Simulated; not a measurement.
BaPtSb-type AcRhSi

The computed numbers are results of PBEsol, scalar-relativistic (no spin polarisation) in a plane-wave PAW code at 600 eV, 8×8×8 k-mesh, Gaussian smearing of 0.05 eV; PAW files: the program's generated set soft_2.

```xyz
3
Lattice="4.1585 0.0000 0.0000 -2.0793 3.6014 0.0000 0.0000 0.0000 4.5386" Properties=species:S:1:pos:R:3 pbc="T T T"
Ac    0.0000    0.0000    0.0000
Rh    2.0793    1.2005    2.2693
Si    0.0000    2.4009    2.2693
```

The structure was built from a prototype; whether the compound forms in it isn't claimed.

The cell is relaxed to zero pressure at this level.

The cell has space group P-6m2 (read at 0.01 Å). In it the stress is 0.04, 0.04, 0.01, 0.00, 0.00, 0.00 GPa and the largest force component 0.000 eV/Å. Each change below starts from this cell, without further relaxation. Stress is in GPa, positive in compression, in the order xx, yy, zz, yz, xz, xy; energies are counted from the cell above and are free energies with the smearing's entropy, which match forces and stress in a metal.

Task: One atom was moved along a Cartesian axis, and these forces appeared. Which atom, and about how far?
| atom | Fx (eV/Å) | Fy | Fz |
| --- | --- | --- | --- |
| Ac1 | 0.000 | 0.273 | 0.000 |
| Rh2 | 0.000 | 0.966 | 0.000 |
| Si3 | 0.000 | -1.239 | 0.000 |

Result: Atom 3 (Si) is moved by 0.12 Å along y; the energy changes by 70.0 meV per cell.

Task: What stress follows from an engineering strain of 3 % in yy, atoms carried along?

Result: -3.12, -4.04, -2.11, 0.00, 0.00, 0.00 GPa; the energy changes by 26.4 meV per cell.
```
atom  Fx (eV/Å)      Fy     Fz
 Ac1      0.000   0.038  0.000
 Rh2      0.000  -0.160  0.000
 Si3      0.000   0.121  0.000
```
The change of the stress over the strain gives a clamped-atom stiffness of about 136 GPa for this component, a secant value that lies under the elastic constant in tension and over it in compression, by several per cent for each per cent of strain.
In a harmonic crystal the energy would rise by V(½Cε² − σ₀ε), with σ₀ the stress of the unstrained cell, = 25.5 meV, close to the run's value; the rest has the sign of the anharmonic part, which a secant stiffness overstates.

These numbers lack spin–orbit coupling.

Timing: 3 timed runs behind this (PBEsol single point; inputs of 3 atoms) needed 11 to 28 s of wall time each, on 4 threads of Arm Neoverse V1. Launch command: `dft run input.yaml --threads 4 --pin off --max-ram 4096MiB --backend cpu --events-out ev --progress --plain --runs-dir out`. The hosts were shared, so the times are rough. The program was a development build.
